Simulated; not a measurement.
Ce$_{3}$Bi$_{4}$Pd$_{3}$:
```
CELL_PARAMETERS angstrom
     -4.94793     4.94793     4.94793
      4.94793    -4.94793     4.94793
      4.94793     4.94793    -4.94793
ATOMIC_POSITIONS crystal
  Ce 0.62500 0.37500 0.25000
  Ce 0.87500 0.12500 0.75000
  Ce 0.25000 0.62500 0.37500
  Ce 0.75000 0.87500 0.12500
  Ce 0.37500 0.25000 0.62500
  Ce 0.12500 0.75000 0.87500
  Bi 0.50000 0.00000 0.82704
  Bi 0.00000 0.32704 0.50000
  Bi 0.67296 0.67296 0.67296
  Bi 0.32704 0.50000 0.00000
  Bi 0.00000 0.82704 0.50000
  Bi 0.50000 0.00000 0.32704
  Bi 0.82704 0.50000 0.00000
  Bi 0.17296 0.17296 0.17296
  Pd 0.87500 0.25000 0.12500
  Pd 0.75000 0.37500 0.62500
  Pd 0.62500 0.75000 0.37500
  Pd 0.25000 0.12500 0.87500
  Pd 0.12500 0.87500 0.25000
  Pd 0.37500 0.62500 0.75000
```

Plane-wave PAW PBEsol gives a gap of 0.21 eV without spin–orbit coupling, maximum at H, minimum on the Γ–H line, 21 % of the way from Γ.

Q: What happens when spin–orbit coupling is switched on?

A: The gap falls by 0.05 eV, from 0.212 to 0.165 eV; maximum on the Γ–H line, 92 % of the way from Γ, minimum on the N–Γ line, 83 % of the way from N.

Space group I-43d. The first step of the workflow began from a Materials Project structure, measured or hypothetical; the Crystallography Open Database copy checked does not list it. Its standing as an ambient phase is unchecked. The PBEsol relaxation kept the symmetry of its start; of distortions, only those at the zone centre were tested. The run is not spin-polarised. The 4f shell is in the valence. No Hubbard U is applied, so the gaps are those of band-like 4f electrons, without the strong correlation of a Kondo material. The k-mesh was 4×4×4 without spin–orbit coupling and 3×3×3 with it.

Potentials: the later of the program's two PAW sets.
